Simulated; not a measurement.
Input, command and steps of a relaxation.

```yaml
crystal:
  lattice:
    - [-1.9659660703, 1.9659660703, 4.3915086246]
    - [1.9659660703, -1.9659660703, 4.3915086246]
    - [1.9659660703, 1.9659660703, -4.3915086246]
  atoms:
    - { symbol: Hf, position: [0.0, 0.0, 0.0] }
    - { symbol: W, position: [0.5, 0.5, 0.0] }
    - { symbol: W, position: [0.25, 0.75, 0.5] }
    - { symbol: W, position: [0.75, 0.25, 0.5] }
basis:
  ecutwfc: 420
kpoints:
  mp_grid: { grid: [6, 6, 6] }
hamiltonian:
  xc: pbe
scf:
  occupations: { method: gaussian, width: 0.1 }
  lower_state_search: "off"
output:
  forces: true
  stress: true
  eigenvalues: true
relax:
  adjacent_minimum: "off"
  f_tol: 0.04
  max_steps: 70
  cell: { stress_tol: 0.4 }
```

```bash
dft run input.yaml --threads 1 --pin off --max-ram 2560MiB --backend cpu --events-out ev --progress --plain --runs-dir out
```

These are results of DFT PBE, scalar-relativistic, plane waves, PAW, not measurements.

Of 6 frames 6 are shown, positions in Å and forces in eV/Å; the SCF threshold varies from step to step. Steps run on the plane waves of an earlier cell, with a Pulay correction in the pressure. The basis is chosen afresh for the last frame, the zero of the energies, and at times for earlier ones too; energy and pressure step there, also at an unchanged geometry.

```xyz
4
Lattice="-1.9660 1.9660 4.3915 1.9660 -1.9660 4.3915 1.9660 1.9660 -4.3915" Properties=species:S:1:pos:R:3:forces:R:3 pbc="T T T" step=1 free_energy_over_end_meV_per_atom=69.32 pressure_GPa=7.82
Hf    0.0000    0.0000    0.0000    0.0000    0.0000    0.0000
W     0.0000    0.0000    4.3915    0.0000    0.0000    0.0000
W     1.9660    0.0000    2.1958    0.0000    0.0000    0.0000
W     0.0000    1.9660    2.1958    0.0000    0.0000    0.0000
4
Lattice="-1.9725 1.9725 4.6064 1.9725 -1.9725 4.6064 1.9725 1.9725 -4.6064" Properties=species:S:1:pos:R:3:forces:R:3 pbc="T T T" step=2 free_energy_over_end_meV_per_atom=22.78 pressure_GPa=-5.02
Hf    0.0000    0.0000    0.0000    0.0000    0.0000    0.0000
W     0.0000    0.0000    4.6064    0.0000    0.0000    0.0000
W     1.9725    0.0000    2.3032    0.0000    0.0000    0.0000
W     0.0000    1.9725    2.3032    0.0000    0.0000    0.0000
4
Lattice="-1.9552 1.9552 4.6508 1.9552 -1.9552 4.6508 1.9552 1.9552 -4.6508" Properties=species:S:1:pos:R:3:forces:R:3 pbc="T T T" step=3 free_energy_over_end_meV_per_atom=8.92 pressure_GPa=-3.29
Hf    0.0000    0.0000    0.0000    0.0000    0.0000    0.0000
W     0.0000    0.0000    4.6508    0.0000    0.0000    0.0000
W     1.9552    0.0000    2.3254    0.0000    0.0000    0.0000
W     0.0000    1.9552    2.3254    0.0000    0.0000    0.0000
4
Lattice="-1.9235 1.9235 4.7293 1.9235 -1.9235 4.7293 1.9235 1.9235 -4.7293" Properties=species:S:1:pos:R:3:forces:R:3 pbc="T T T" step=4 free_energy_over_end_meV_per_atom=0.70 pressure_GPa=0.74
Hf    0.0000    0.0000    0.0000    0.0000    0.0000    0.0000
W     0.0000    0.0000    4.7293    0.0000    0.0000    0.0000
W     1.9235    0.0000    2.3647    0.0000    0.0000    0.0000
W     0.0000    1.9235    2.3647    0.0000    0.0000    0.0000
4
Lattice="-1.9292 1.9292 4.7137 1.9292 -1.9292 4.7137 1.9292 1.9292 -4.7137" Properties=species:S:1:pos:R:3:forces:R:3 pbc="T T T" step=5 free_energy_over_end_meV_per_atom=0.30 pressure_GPa=0.04
Hf    0.0000    0.0000    0.0000    0.0000    0.0000    0.0000
W     0.0000    0.0000    4.7137    0.0000    0.0000    0.0000
W     1.9292    0.0000    2.3568    0.0000    0.0000    0.0000
W     0.0000    1.9292    2.3568    0.0000    0.0000    0.0000
4
Lattice="-1.9292 1.9292 4.7137 1.9292 -1.9292 4.7137 1.9292 1.9292 -4.7137" Properties=species:S:1:pos:R:3:forces:R:3 pbc="T T T" step=6 free_energy_over_end_meV_per_atom=0.00 pressure_GPa=0.04
Hf    0.0000    0.0000    0.0000    0.0000    0.0000    0.0000
W     0.0000    0.0000    4.7137    0.0000    0.0000    0.0000
W     1.9292    0.0000    2.3568    0.0000    0.0000    0.0000
W     0.0000    1.9292    2.3568    0.0000    0.0000    0.0000
```

The start puts this composition into another compound's structure type, which needn't suit it. At the end the space group is I4/mmm (tolerance 0.05 Å).

It took 15 s on 1 thread of Intel(R) Xeon(R) 6975P-C (Granite Rapids), on a shared host, peak memory 0.47 GiB.

The k mesh is coarse. Spin–orbit coupling is left out, which can shift energies with elements as heavy as these.